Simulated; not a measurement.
Energy landscape near a Re3Pt structure

The calculation used DFT PBEsol, scalar-relativistic, plane waves, PAW.

Plane waves to 420 eV, a k mesh through Γ of 18×18×6 on the computed 4-atom cell and Gaussian smearing (0.10 eV); no spin polarisation.

Reference cell:

```yaml
crystal:
  lattice:
    - [2.78813, 0.00000, 0.00000]
    - [-1.39406, 2.41459, 0.00000]
    - [0.00000, 0.00000, 9.00389]
  atoms:
    - { symbol: Re, position: [0.00000, 0.00000, 0.50000] }
    - { symbol: Re, position: [0.66667, 0.33333, 0.25410] }
    - { symbol: Re, position: [0.66667, 0.33333, 0.74590] }
    - { symbol: Pt, position: [0.00000, 0.00000, 0.00000] }
```

Each variant moves atoms of this cell by the vectors given, if any (Å), and then applies a symmetric strain (tensor components, Cartesian axes). The reference cell isn't relaxed at this level. Energies are per atom at zero smearing, counted from the lowest variant. Pressure is positive in compression.

1. strain (xx yy zz yz xz xy, %) -2.35 -2.35 3.65 0.00 0.00 0.00; moves: Re2 (0.000, 0.000, -0.141); Re3 (0.000, 0.000, 0.141)
2. strain (xx yy zz yz xz xy, %) -1.19 -1.19 4.81 0.00 0.00 0.00; moves: Re2 (0.000, 0.000, 0.141); Re3 (0.000, 0.000, -0.141)
3. strain (xx yy zz yz xz xy, %) 5.73 5.73 -0.27 0.00 0.00 0.00; moves: Re2 (0.000, 0.000, 0.212); Re3 (0.000, 0.000, -0.212)
4. strain (xx yy zz yz xz xy, %) -0.77 -0.77 -9.77 0.00 0.00 0.00; moves: Re2 (0.000, 0.000, 0.354); Re3 (0.000, 0.000, -0.354)
5. strain (xx yy zz yz xz xy, %) 1.81 1.81 -4.19 0.00 0.00 0.00; moves: Re2 (0.000, 0.000, -0.354); Re3 (0.000, 0.000, 0.354)

```csv
variant,ΔE (meV/atom),P (GPa),largest force (eV/Å),space group
1,8.9,-6.87,2.31,P-6m2
2,0.0,-12.85,1.54,P-6m2
3,325.3,-27.14,2.43,P-6m2
4,1164.8,80.99,12.37,P-6m2
5,538.8,9.34,7.90,P-6m2
```

Spin–orbit coupling is left out, which can shift energies with elements as heavy as these.

Cost: 5 timed runs behind this (PBEsol single point; inputs of 4 atoms) needed 27 to 36 s of wall time each (median 32 s), on one thread (processor not recorded). Launch command: `dft run input.yaml --threads 1 --pin off --max-ram 1331MiB --backend cpu --events-out ev --progress --plain --runs-dir out`. The program was a development build.
